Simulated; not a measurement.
A trial structure of Zr₃Si₂ was built thus: random cell by space group and Wyckoff sites (R-3m, No. 166). Lengths were set from tabulated atomic sizes, so they are only a guess.

Space group R-3m:H (No. 166). a = 4.466 Å, b = 4.466 Å, c = 8.944 Å, α = 90.00°, β = 90.00°, γ = 120.00°
```csv
atom,site,symmetry,x,y,z
Zr,9d,.2/m,0.1667,0.3333,0.8333
Si,6c,3m,0.3333,0.6667,0.7446
```

Computed with DFT PBE, scalar-relativistic, plane waves, PAW. Cutoff 420 eV, Gaussian smearing, Γ-centred meshes. Cell and atoms relax first on a coarse mesh and then on a finer one. In between, the cell is made exact in the group found at 0.06 Å. In metals the finer mesh still leaves noise of several meV/atom or more. The steps can't lower the symmetry of their start. No spin polarisation in the relaxation; trial moments died out in a coarse test.

A guess keeps its type if space group and coordination stay and the shape of the cell changes little (axis ratios within about 15 %, angles within 6°); the volume may change.

Task: Will the relaxed cell still be of the starting type?

Result: It doesn't keep its type. The symmetry stays R-3m (No. 166). The volume per atom grows by 274.4 %, from 10.3 to 38.6 Å³. The shortest distance goes from 1.39 Å (Si–Si) to 2.25 Å (Si–Si). The ratio c/a of the conventional cell changes by a factor of 1.67. Counting neighbours within 15 % of an atom's shortest distance, the start has Si 4, Zr 2 and the end Si 1, Zr 6. In detail, at the end around Zr lie 2 Si at 2.72 Å and 4 Zr at 2.92 Å; Si is surrounded by 1 Si at 2.25 Å and 3 Zr at 2.72 Å.

```cif
data_structure
_symmetry_space_group_name_H-M 'R-3m:H'
_symmetry_Int_Tables_number 166
_cell_length_a 5.8400
_cell_length_b 5.8400
_cell_length_c 19.5831
_cell_angle_alpha 90.000
_cell_angle_beta 90.000
_cell_angle_gamma 120.000
_cell_volume 578.42
loop_
_atom_site_label
_atom_site_type_symbol
_atom_site_symmetry_multiplicity
_atom_site_Wyckoff_symbol
_atom_site_fract_x
_atom_site_fract_y
_atom_site_fract_z
_atom_site_occupancy
Zr1 Zr 9 d 0.16667 0.33333 0.83333 1
Si1 Si 6 c 0.33333 0.66667 0.72408 1
```

The last run used a 12×12×12 mesh for its 5-atom cell and Gaussian smearing of 0.10 eV. A structure relaxed within its symmetry needn't be a true minimum. Another cell of Zr3Si2 relaxed alike, in P-3m1, lies 1.69 eV/atom lower, so this cell isn't the stable form at this level.

Wall-clock times with 5 atoms in the input, where recorded: PBE single point (2 runs), 8.3 s to 1.8 min each; PBE cell relaxation (3 runs), 4 to 10 min each. They ran on one thread of Intel Xeon at 2.5 GHz (Skylake/Cascade Lake). Launch command: `dft run input.yaml --threads 1 --pin off --max-ram 2560MiB --backend cpu --events-out ev --progress --plain --runs-dir out`. Each time covers all that its run computed. The hosts were shared with other jobs. The program was a development build.
